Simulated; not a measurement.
MoN$_{2}$ (R3m), relaxed with r²SCAN+D4 (plane waves, PAW): a = b = 2.968 Å, c = 14.235 Å, α = β = 90.00°, γ = 120.00°.

```
Property                                                                        Value
---------------------------  --------------------------------------------------------
ΔH_f (eV/atom)                                                                   0.35
spin order and moments (μB)  ferromagnetic; net 0.47 per atom; largest site about 0.6
```

Question: The same phase is relaxed and computed with PBE+D3(BJ) in the same code. What are the cell and these values now?

Answer: a = b = 2.9827 Å, c = 13.3435 Å, α = β = 90.00°, γ = 120.00°.

* **ΔH_f (eV/atom)**: 0.48
* **spin order and moments (μB)**: ferromagnetic; net 0.31 per atom; largest site about 0.5

Spin orders computed, not proven ground states: MoN2, R3m (Mo on 3a, N on 3a, N on 3a) with r²SCAN+D4 ferromagnetic; MoN2, R3m (Mo on 3a, N on 3a, N on 3a) with PBE+D3(BJ) ferromagnetic. Typed or built starts, not in the databases checked: MoN2, R3m (Mo on 3a, N on 3a, N on 3a). All cells were relaxed under the symmetry of their starts (and spin orders); stability against distortions was not tested throughout. Spin–orbit coupling is left out wherever it is not named.

Potentials: the earlier of the program's two PAW sets.

The program is a plane-wave DFT code.

Formation energies count from the lowest solids of the elements computed at the same level, not from gases.
